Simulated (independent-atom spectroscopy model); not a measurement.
Model calculation of the refractive index n = 1 − δ + i β from Henke atomic scattering factors, independent atoms; the tables cover 30 eV to 30 keV.

The intended calculation: LuCoGe₂, density 9.358 g/cm³, photon energy 676.8 eV.

Q: This was typed. What does the program do?

```yaml
formula: LuCoGe2
density: -9.358   # g/cm3
photon_energy: 676.8   # eV
```

A: It refuses the input: density must be positive. The density has a minus sign. The sound input gives δ = 2.255e-03 and β = 7.500e-04.
